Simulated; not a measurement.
TeO₂ in space group P2_12_12_1 (No. 19; Te on 4a, O on 4a, O on 4a) at seven volumes, r²SCAN (plane waves, PAW), shape and atoms relaxed at each. One row is withheld.

| V (Å³/atom) | P (GPa) |
|---|---|
| 14.422 | ? |
| 14.898 | 2.08 |
| 15.373 | 0.94 |
| 15.849 | 0.00 |
| 16.324 | -0.73 |
| 16.799 | -1.29 |
| 17.275 | -1.65 |

Fit the shown pressures and predict the withheld one.

Third-order Birch–Murnaghan: P = (3/2)B₀(x^(7/2) − x^(5/2))[1 + (3/4)(B′ − 4)(x − 1)] with x = (V₀/V)^(2/3). Least squares on the six rows gives V₀ = 15.845 Å³/atom, B₀ = 27.02 GPa, B′ = 7.56. At V = 14.422, x = 1.0647 and P = 3.60 GPa. The run itself gave 3.51 GPa.

The first step of the workflow began from a Materials Project structure, measured or hypothetical; the Crystallography Open Database files this formula in space group No. 19, but the cells were not matched. Whether it is the stable phase at ambient conditions was not checked. The cell was relaxed with r²SCAN under the symmetry of its start; whether a distortion lowers the energy is not shown. Spin–orbit coupling is left out wherever it is not named.

Potentials: the earlier of the program's two PAW sets.
